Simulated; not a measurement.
Ag (β-Sn type, I4_1/amd) under volume change, the unnamed program at the PBEsol level (PAW), shape and atoms relaxed at each volume.

```
V (Å³/atom)  E − E(relaxed) (meV/atom)  P (GPa)
-----------  -------------------------  -------
16.751                               …        …
17.303                               …        …
17.855                             5.3     3.18
18.408                             0.0    -0.01
18.960                             4.7    -2.63
19.512                            17.6    -4.77
20.064                            37.1    -6.51
```

What belongs in the gaps?


- 17.303, E − E(relaxed) (meV/atom): 22.7
- 17.303, P (GPa): 7.07
- 16.751, E − E(relaxed) (meV/atom): 55.0
- 16.751, P (GPa): 11.81

What does a third-order Birch–Murnaghan fit give for V₀, B₀ and B′?

V₀ = 18.41 Å³/atom, B₀ = 96.2 GPa, B′ = 5.6.

The start of the workflow was typed in or built on a structure type; neither database checked (COD, Materials Project) lists it. It is not the phase usual at ambient conditions (space group No. 225). The PBEsol relaxation kept the symmetry of its start; of distortions, only those at the zone centre were tested. The run is not spin-polarised. Scalar-relativistic: spin–orbit coupling is off unless named, which matters more the heavier the elements.

Potentials: the earlier of the program's two PAW sets. The files were generated under PBE; for other functionals the program regenerates the frozen cores, and for LDA and PBEsol the local potential too.
